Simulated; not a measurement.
Sc:
```cif
data_Sc4
_chemical_formula_sum 'Sc4'
_space_group_name_H-M_alt 'P63/mmc'
_space_group_IT_number 194
_space_group_name_Hall '-P 6c 2c'
_cell_length_a 3.24176
_cell_length_b 3.24176
_cell_length_c 10.36133
_cell_angle_alpha 90.000
_cell_angle_beta 90.000
_cell_angle_gamma 120.000
loop_
_atom_site_label
_atom_site_type_symbol
_atom_site_symmetry_multiplicity
_atom_site_Wyckoff_symbol
_atom_site_fract_x
_atom_site_fract_y
_atom_site_fract_z
_atom_site_occupancy
Sc1 Sc 2 a 0.00000 0.00000 0.00000 1
Sc2 Sc 2 c 0.33333 0.66667 0.25000 1
```

Relaxed with PBEsol.

Task: Decompose the optical modes at the zone centre into irreducible representations, and say which are infrared and Raman allowed.

Result: Point group 6/mmm: Γ_opt = A2u + B1g + B2u + E1u + E2g + E2u. Infrared: A2u, E1u. Raman: E2g.

Task: Assign frequencies (DFPT, the unnamed program at the PBEsol level (PAW)).

Result: E2u 83, E2g 88, E1u 125, B2u 156, B1g 165, A2u 215 cm⁻¹.

Subscripts of B labels follow the axes of the standard setting.

Space group P6_3/mmc (dhcp (α-La type)). The start of the workflow was typed in or built on a structure type. Its sites differ from those of the usual phase in this space group: another stacking or structure type. The PBEsol relaxation kept the symmetry of its start; of distortions, only those at the zone centre were tested. No spin polarisation was allowed. As this level gives no gap, phonon frequencies hold no LO–TO term and depend on the k-mesh and smearing (Fermi–Dirac, 0.1 eV here).

Potentials: the earlier of the program's two PAW sets. The files were generated under PBE; for other functionals the program regenerates the frozen cores, and for LDA and PBEsol the local potential too.
